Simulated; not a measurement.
**Rb₂ZrC₆: settings compared**

input.yaml:

```yaml
crystal:
  lattice:
    - [5.897608, 0.0, 0.0]
    - [-2.948804, 5.107482, 0.0]
    - [0.0, 0.0, 4.614687]
  atoms:
    - { symbol: C, position: [0.167, 0.833, 0.206] }
    - { symbol: C, position: [0.167, 0.334, 0.206] }
    - { symbol: C, position: [0.666, 0.833, 0.206] }
    - { symbol: C, position: [0.833, 0.167, 0.794] }
    - { symbol: C, position: [0.334, 0.167, 0.794] }
    - { symbol: C, position: [0.833, 0.666, 0.794] }
    - { symbol: Rb, position: [0.3333, 0.6667, 0.691] }
    - { symbol: Rb, position: [0.6667, 0.3333, 0.309] }
    - { symbol: Zr, position: [0.0, 0.0, 0.0] }
  symmetry: { tolerance: 0.0003 }
kpoints:
  mp_grid: { grid: [4, 4, 4], shift: [0, 0, 0] }
magnetization:
  spin_polarized: false
scf:
  occupations: { method: fermi_dirac }
hamiltonian:
  pseudopotentials: { kind: paw }
  xc: r2scan
basis:
  ecutwfc: 500
output:
  forces: true
  stress: true
  eigenvalues: true
  write_density: true
  write_potential: true
  elf: true
  volumetric_format: npy
```

The command:

```bash
dft run input.yaml --threads 1 --pin off --max-ram 2560MiB --backend cpu --events-out ev --progress --plain --runs-dir out
```

Origin of the cell: a known structure type with other elements, at an estimated volume, so it need not be a known compound.

The smearing width isn't typed, so it takes its default of 0.1 eV.

Output of this run (shortened):

```
Warning: the atoms were moved onto the symmetric positions of the space group found under crystal.symmetry.tolerance 3.0e-4 (fractional; no operation is sought that the atoms, as they stand i […]
Pseudopotentials: kind: paw
Pseudopotential: C, paw, valence charge 4, recommended cutoff 500 eV (meta_gga), C.paw
Pseudopotential: Rb, paw, valence charge 9, recommended cutoff 500 eV (meta_gga), Rb.paw
Pseudopotential: Zr, paw, valence charge 12, recommended cutoff 500 eV (meta_gga), Zr.paw
Functional definition: r2SCAN
  exchange = r2scan_x(k0 = k0, k1 = k1, a1 = a1)
  correlation = r2scan_c
Crystal: 9 atoms, lattice volume = 139.003 Å³
Basis set: ecut = 500 eV, 3533 PW (Γ), exchange–correlation on 180×180×144 points (64 copies of the dense FFT grid, shifted against one another)
Bands: 36, of which v1, the nominal top of the filled ones, is band 27 counted from 1 (26 counted from 0)
[… 12 lines left out …]
Initial density: superposition of atomic densities (neutral atoms: chi_scale 0, normalization atom), corrected by the library's trained network
Functional: x = r2scan, c = r2scan; τ floored in thin density (d = 2e-4 eV/Å³)
SCF iter   1: F=—  HF=-12231.528942 eV  Δρ=1.04e-2  dr2=1.18e-1  dr2_τ=1.52e-1
SCF iter   2: F=—  HF=-12231.609930 eV  Δρ=5.57e-3  dr2=4.19e-2  dr2_τ=7.16e-4
SCF iter   3: F=—  HF=-12231.615624 eV  Δρ=1.03e-3  dr2=2.90e-3  dr2_τ=3.51e-4
SCF iter   4: F=—  HF=-12231.615862 eV  Δρ=4.39e-4  dr2=6.47e-4  dr2_τ=2.27e-5
SCF iter   5: F=—  HF=-12231.615865 eV  Δρ=1.20e-4  dr2=4.31e-5  dr2_τ=6.89e-7
SCF iter   6: F=—  HF=-12231.615823 eV  Δρ=3.44e-5  dr2=1.84e-6  dr2_τ=5.83e-8
SCF iter   7: F=-12231.615825 eV  HF=-12231.615825 eV  Δρ=6.11e-6  dr2=6.67e-8  dr2_τ=3.94e-9
SCF 1 converged in 7 iterations: F = -12231.615825 eV  dr2 = 6.67e-8
SCF converged after 7 iterations
Free energy (F): -12231.615825 eV
Harris-Foulkes:  -12231.615825 eV  (|F-HF|=2.78e-8)
Internal energy: -12231.434181 eV  (E = F + TS)
E sigma→0 (E₀):  -12231.525003 eV
Entropy (-TS):   -0.181644 eV (-20.183 meV/atom)
Fermi energy:    6.759442 eV
--- Per-component energies (eV) ---
  E_band       = -244.459540
  E_kinetic    = 1216.281224
  E_local      = -2413.740176  (includes V_loc(G=0)·N_el)
  E_nonlocal   = 597.975485
  E_hartree    = 690.190269
  E_xc         = -678.281147
  E_vxc        = -889.862709  (∫ρ·V_xc dr)
  E_paw        = -8837.764161  (= ΣΔE_a)
  E_vpaw       = -184.798270  (= ΣTr[D̂ρ^β])
  E_aug_tail   = 0.000014  (compensation charges beyond the density's cutoff)
  E_vtau       = 49.303971  (kinetic-family band-sum trace: ∫τ·v_τ [+ j·A + Jᵃ·Aᵃ] dr)
  E_ewald      = -2805.488449
  E_core_change = -0.607239  (= ΣΔE_core)
  E_smearing   = -0.181644  (= −TS)
  Σ components = -12231.615825   (vs F -12231.615825, Δ=0.00e0)
--- Forces (eV/Å), atoms counted from 1 ---
  atom   1  C      2.359499    -1.362258    -0.317007
[… 3 lines left out …]
  atom   5  C      2.359499     1.362258     0.317007
  atom   6  C      0.000000    -2.724515     0.317007
  atom   7  Rb     0.000000     0.000000     0.046164
  atom   8  Rb     0.000000    -0.000000    -0.046164
  atom   9  Zr    -0.000000     0.000000     0.000000
  max |Σ_I F_I| component: 8.90e-16 eV/Å
--- Stress (GPa, compression-positive) ---
       23.183535       0.000000       0.000000
        0.000000      23.183535      -0.000000
        0.000000      -0.000000       9.489924
  P = ⅓ Tr σ = 18.6190 GPa (186.190 kbar)
```

The same input was run again with these changes:

1. `scf.occupations.width` default → 0.01
2. `scf.mixing.algorithm` default → broyden; `scf.mixing.beta` default → 0.9; `scf.mixing.ndim` default → 2; `scf.mixing.preconditioner` default → kerker_dos
3. `hamiltonian.xc` r2scan → pbe
4. `hamiltonian.hubbard` default → { sites: [{ species: C, l: f, u_eff: 4.0 }] }; `scf.max_iter` default → 100

| run | end | SCF iterations | P (GPa) | max force component (eV/Å) | moment (μB) | ΔE(σ→0) (meV/atom) |
| --- | --- | --- | --- | --- | --- | --- |
| base | converged | 7 | 18.62 | 2.725 | – | 0 |
| 1 | converged | 7 | 18.68 | 2.736 | – | 2.01 |
| 2 | converged | 9 | 18.62 | 2.725 | – | 0.00 |
| 3 | converged | 7 | 19.12 | 2.779 | – | – |
| 4 | input refused | 0 | – | – | – | – |

Energies are compared only where functional, datasets, charge and starting cell are the same.

Caveats of the base run: no moments, though an odd count or open d shells may carry them; the k mesh is coarse if the cell is a metal.

The base run ran for 11 s of wall time on 1 CPU thread(s) of a shared host, from the program's own first density.
